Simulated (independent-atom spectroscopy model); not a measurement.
X-ray reflectivity of IrO₂ / Ir / GaAs

Simulated: specular X-ray reflectivity by Parratt recursion with Névot-Croce roughness and Henke factors; no beam divergence or background; θ is the grazing angle of incidence, not 2θ. Photon energy 8047.8 eV; layers from the top.

```tsv
layer	density (g/cm³)	thickness (nm)	roughness of its top (nm)
IrO₂	10.36	1.78	0.59
Ir	21.4	55.8	0.59
GaAs	5.32	substrate	0.37
```

(θ (°), log₁₀ R): (0.070, -0.01), (0.090, -0.01), (0.110, -0.02), (0.130, -0.02), (0.150, -0.02), (0.170, -0.03), (0.190, -0.03), (0.210, -0.03), (0.230, -0.04), (0.250, -0.04), (0.270, -0.04), (0.290, -0.05), (0.310, -0.05), (0.330, -0.06), (0.350, -0.06), (0.370, -0.07), (0.390, -0.08), (0.410, -0.09), (0.430, -0.09), (0.450, -0.11), (0.470, -0.12), (0.490, -0.14), (0.510, -0.16), (0.530, -0.19), (0.550, -0.24), (0.570, -0.33), (0.590, -0.48), (0.610, -0.67), (0.630, -0.86), (0.650, -1.01), (0.670, -1.15), (0.690, -1.29), (0.710, -1.42), (0.730, -1.50), (0.750, -1.71), (0.770, -1.68), (0.790, -1.91), (0.810, -1.98), (0.830, -1.95), (0.850, -2.31), (0.870, -2.21), (0.890, -2.23), (0.910, -2.71), (0.930, -2.47), (0.950, -2.47), (0.970, -3.10), (0.990, -2.79), (1.010, -2.67), (1.030, -3.38), (1.050, -3.23)

The reflectivity stays below one half from 0.57° on. Away from its ends the grid shows 6 minima deeper than 0.02 in log₁₀ R, and log₁₀ R is -3.2 at 1.05°. Above the critical angle this step would barely resolve the fastest fringes.
